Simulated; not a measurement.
InP in space group Pm-3n (No. 223; In on 6c, P on 6d) under volume change, PBE (plane waves, PAW), scaled uniformly.

```
V (Å³/atom)  E − E(relaxed) (meV/atom)  P (GPa)  gap on the k-mesh (eV)
-----------  -------------------------  -------  ----------------------
29.913                            45.9     5.43                    1.02
30.899                            19.2     3.31                    0.84
31.885                             4.5     1.52                    0.67
32.871                             0.0     0.01                    0.50
33.857                             4.0    -1.26                    0.33
34.843                            15.2    -2.33                    0.17
35.829                            32.4    -3.23                    0.02
```

Q: What does a third-order Birch–Murnaghan fit give for V₀, B₀ and B′?

A: V₀ = 32.88 Å³/atom, B₀ = 46.0 GPa, B′ = 4.7.

The start of the workflow was typed in or built on a structure type; neither database checked (COD, Materials Project) lists it. It is not the phase usual at ambient conditions (space group No. 216). The PBE relaxation kept the symmetry of its start; whether a distortion lowers the energy is not shown. The volume moved by 31 % from the start of the relaxation. Scalar-relativistic: spin–orbit coupling is off unless named, which matters more the heavier the elements.

Potentials: the later of the program's two PAW sets.
